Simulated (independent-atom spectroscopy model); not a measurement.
## LiFeAs₂O₇: photoelectron survey

Material: LiFeAs₂O₇, density 4.028 g/cm³ (from a DFT-relaxed cell). Peak areas are calculated for a homogeneous solid (computed cross sections, dipole angular factors, TPP-2M paths, tabulated binding energies of the elements, no chemical shifts). The TPP-2M gap parameter is set to 0, which shortens the paths if the solid is an insulator. At this photon energy non-dipole terms are ignored and TPP-2M is extrapolated. Listed are full shells bound by more than 14 eV, with kinetic energy above 150 eV and area above 1 % of the strongest (a doublet is listed only if both partners pass the cuts on binding and kinetic energy, and then whole if its stronger partner passes 1 %); Auger lines and the 2s levels of N, O and F are left out, and shallow levels are bands in real solids.

Input settings:

```yaml
task: "xps"
elements: ["Li", "Fe", "As", "O"]
counts: [1, 1, 2, 7]
density: 4.028   # g/cm^3
photon_energy: 2984.3   # eV
source_analyser_angle: 60   # deg
valence_electrons: 61
tpp_gap_parameter: 0.0   # eV
```

Conditions: photon energy 2984.3 eV, 60° between source and analyser.

Peaks as binding energy (eV) (assignment, relative intensity): 41.7 (As 3d, 5.6), 52.7 (Fe 3p, 4.7), 91.3 (Fe 3s, 3.5), 141.2 (As 3p3/2, 17.8), 146.2 (As 3p1/2, 9.4), 204.7 (As 3s, 13.4), 532.0 (O 1s, 48.6), 706.8 (Fe 2p3/2, 21.7), 719.9 (Fe 2p1/2, 11.3), 844.6 (Fe 2s, 18.7), 1323.6 (As 2p3/2, 100.0), 1359.1 (As 2p1/2, 52.1), 1527.0 (As 2s, 47.6).

No peak is listed for Li: its lines are not excited, lie outside the range or fall under the cut.
